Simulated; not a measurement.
## Stress against strain in Pb

```xyz
2
Lattice="0.0000 3.4390 3.4390 3.4390 0.0000 3.4390 3.4390 3.4390 0.0000" Properties=species:S:1:pos:R:3 pbc="T T T"
Pb    0.0000    0.0000    0.0000
Pb    1.7195    1.7195    1.7195
```

Atom numbers follow the list: Pb1, Pb2.

Structure from Materials Project entry mp-1247117 (possibly hypothetical), not relaxed further.

Spin–orbit coupling is left out, though it moves levels of the heavy atoms by tenths of an eV or more.

Computed with an electronic-structure code, DFT, LDA, all-electron LAPW, scalar-relativistic.

The runs use a Γ-centred 8×8×8 k mesh, Fermi–Dirac smearing of 0.05 eV, basis error target 0.25 meV/atom, no spin polarisation.

The strain is applied along the Cartesian axes of the cell as listed (the other components stay zero). Fractional coordinates are held (clamped ions).

σ is the change of stress from the unstrained cell, whose pressure is -0.74 GPa (positive in compression); in σ tension is positive, so slopes are stress–strain coefficients at that pressure. In a metal the k mesh adds noise.

Only quantities that a quadratic follows smoothly over the whole series are listed; rougher ones are left out.

```tsv
εxx = εyy	σzz (GPa)	σxx (GPa)
-0.0300	-1.92	-2.23
-0.0200	-1.21	-1.41
0.0000	0.00	0.00
0.0100	0.49	0.61
0.0200	0.92	1.18
0.0300	1.28	1.69
```

Question: Fit the series and read off the stiffness at zero strain.

Answer: Least-squares fits y = p0 + p1 x + p2 x² to the rows give σzz (GPa): p1 = 53.3, p2 = -350; σxx (GPa): p1 = 65.1, p2 = -300. So 2 C12 = 53 GPa and C11 + C12 = 65 GPa.

Question: One run, at εxx = εyy = -0.0100, is withheld. Predict its row.

Answer: The fits give -0.57, -0.68; the run gave -0.57, -0.67.

Cost: 7 timed runs behind this (inputs of 2 atoms) took 20 to 68 s of wall time each (median 30 s), on one thread of various Arm Neoverse and Intel Xeon processors. Launch command: `dft run input.yaml --threads 1 --pin off --max-ram 3072MiB --backend cpu --events-out ev --progress --plain --runs-dir out`. The hosts were shared, so the times are rough. The program was a development build.
